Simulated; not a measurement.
## CaSb4 and its competing phases

The calculation used DFT PBE+D3(BJ), scalar-relativistic, plane waves, PAW. All cells share a 420 eV cutoff and Γ-centred k meshes spaced at most about 0.3 Å⁻¹ (about 0.25 or finer for metals, 2π included). No spin polarisation.

Energies over the elements count from the elements' standard structures at the same level, with no fitted energy shifts.

Temperature and zero-point effects are left out. These runs have no spin–orbit coupling, which can matter for Sb.

The competitors are the elements and 3 reference phases of this chemical system (from databases or known types: Ca11Sb10, Ca2Sb, Ca5Sb3), relaxed at the same level; other known phases may be missing.

The candidate was reached from: Ca between sheets of the Te type, stage 1.

```
CELL_PARAMETERS angstrom
6.71846 0.00000 0.00000
0.00000 6.71846 0.00000
0.00000 0.00000 3.29439
ATOMIC_POSITIONS crystal
Ca 0.00000 0.00000 0.50000
Sb 0.28472 0.71528 0.00000
Sb 0.28472 0.28472 0.00000
Sb 0.71528 0.71528 0.00000
Sb 0.71528 0.28472 0.00000
```

Task: Where does it stand against these competitors?

Result: Not stable. Its formation energy is -0.244 eV/atom. The lowest competing mixture at this composition is this:

| phase | space group | source | share of atoms | ΔE_f (eV/atom) |
| --- | --- | --- | --- | --- |
| Sb | - | element | 0.6182 | 0.000 |
| Ca11Sb10 | I4/mmm (No. 139) | Materials Project | 0.3818 | -1.007 |

The mixture lies at -0.384 eV/atom, and the candidate lies 140 meV/atom above it (141 meV/atom from unrounded values). The candidate matches no cell in the subsets of the Crystallography Open Database and the Materials Project at hand. It is metastable at best. Whether it is a true minimum wasn't tested by phonons. It holds Sb–Sb units of three or more atoms (shortest 2.89 Å).
